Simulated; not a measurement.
CuRhO$_{2}$ (R-3m), relaxed with PBEsol (plane waves, PAW): a = 3.071 Å, b = 3.071 Å, c = 16.915 Å, α = 90.00°, β = 90.00°, γ = 120.00°.

```
Property        Value
--------------  -----
gap (eV)         0.66
ΔH_f (eV/atom)  -0.62
```

**Question.** The same phase is relaxed and computed with PBE in the same code. What are the cell and these values now?

**Answer.** a = b = 3.1224 Å, c = 17.1150 Å, α = β = 90.00°, γ = 120.00°.

gap (eV): 0.65
ΔH_f (eV/atom): -0.61

Standing as an ambient phase not checked: CuRhO2, R-3m (Cu on 3a, Rh on 3b, O on 6c). All cells were relaxed under the symmetry of their starts (and spin orders); stability against distortions was not tested throughout. Rows with no word on spin ran without spin polarisation. Spin–orbit coupling is left out wherever it is not named.

Potentials: the later of the program's two PAW sets.

The program is a plane-wave DFT code.

Formation energies count from the lowest solids of the elements computed at the same level, not from gases.
